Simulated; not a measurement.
zincblende-structured FrBr

The computed numbers are results of r²SCAN, scalar-relativistic (no spin polarisation) in a plane-wave PAW code at 600 eV, 6×6×6 k-mesh, Gaussian smearing of 0.05 eV. The datasets are the program's generated set soft_2.

```cif
data_structure
_symmetry_space_group_name_H-M 'F-43m'
_symmetry_Int_Tables_number 216
_cell_length_a 8.3319
_cell_length_b 8.3319
_cell_length_c 8.3319
_cell_angle_alpha 90.000
_cell_angle_beta 90.000
_cell_angle_gamma 90.000
_cell_volume 578.41
loop_
_atom_site_label
_atom_site_type_symbol
_atom_site_symmetry_multiplicity
_atom_site_Wyckoff_symbol
_atom_site_fract_x
_atom_site_fract_y
_atom_site_fract_z
_atom_site_occupancy
Fr1 Fr 4 a 0.00000 0.00000 0.00000 1
Br1 Br 4 d 0.25000 0.25000 0.75000 1
```

The start was a prototype's sites filled with these elements, not a measured cell.

The cell above was scaled in volume, its shape and atoms being fixed by the lattice's symmetry. Energies are counted from the cell above.

| V (Å³/atom) | ΔE (meV/atom) | P (GPa) | gap on the mesh (eV) |
| --- | --- | --- | --- |
| 69.41 | 2.9 | 0.33 | 4.23 |
| 70.86 | ? | ? | ? |
| 72.30 | 0.0 | 0.00 | 4.21 |
| 73.75 | 0.6 | -0.13 | 4.20 |
| 75.19 | 2.3 | -0.25 | 4.19 |
| 77.36 | 6.8 | -0.41 | 4.18 |

Fill in the withheld row.

ΔE (meV/atom): 0.7, P (GPa): 0.16, gap on the mesh (eV): 4.22.

What do the points give for the equilibrium volume, the bulk modulus and its pressure derivative (third-order Birch–Murnaghan)?

V0 = 72.34 Å³/atom, B0 = 7.2 GPa, B0′ = 4.9.

B0·V0 = 7.2 GPa × 72.34 Å³ = 3.23 eV/atom sets the scale: near the minimum ΔE ≈ ½ B0 V0 x², with x = V/V0 − 1, and a pressure of 0.07 GPa squeezes the volume by about 1 %. At the ends of the curve: x = −4.0 % predicts 2.6 meV/atom and the run gives 2.9; x = +6.9 % predicts 7.8 meV/atom and the run gives 6.8. Compression costs more and expansion less than the parabola says, since the crystal stiffens as it shrinks; B0′ measures that.

Kohn–Sham gaps of semilocal functionals lie under measured ones, often by a third or more. These numbers lack spin–orbit coupling.

Run times: 6 of the runs behind this (r2SCAN single point; inputs of 2 atoms) took 7.2 to 28 s of wall time each (median 8.2 s), on 2 threads (processor not recorded). The program was a development build.
